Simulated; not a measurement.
## BaCuGe: how the smearing width on a coarse mesh moves the results

Computed with an electronic-structure code, DFT PBE, scalar-relativistic, plane waves, PAW.

```xyz
3
Lattice="4.2343 0.0000 0.0000 -2.1172 3.6670 0.0000 0.0000 0.0000 5.0455" Properties=species:S:1:pos:R:3 pbc="T T T"
Ba    0.0000    0.0000    0.0000
Cu    0.0000    2.4447    2.5228
Ge    2.1172    1.2223    2.5228
```

The plane-wave cutoff is 420 eV. The Γ-centred k-mesh is 6×6×4. The spin treatment is unpolarised.

The atoms are held and the smearing width on a coarse mesh is swept. Energies are extrapolated to zero smearing and count from the reference run, 12×12×8 Γ-centred mesh, Gaussian smearing 0.1 eV. The cell isn't necessarily relaxed at this level. Spin–orbit coupling is left out. Pressure is positive in compression.

```tsv
rule, width (eV)	ΔE (meV/atom)	ΔF, free energy (meV/atom)	P (GPa)
Gaussian 0.01	8.95	10.8	0.83
Gaussian 0.05	8.94	10.4	0.83
Gaussian 0.1	9.33	9.11	0.83
Gaussian 0.2	9.31	2.28	0.83
Gaussian 0.4	4.60	-20.5	0.84
```

Timing: 5 timed runs behind this (PBE single point; inputs of 3 atoms) needed 4.5 to 4.9 s of wall time each (median 4.7 s), on 2 threads (processor not recorded). The program was a development build.
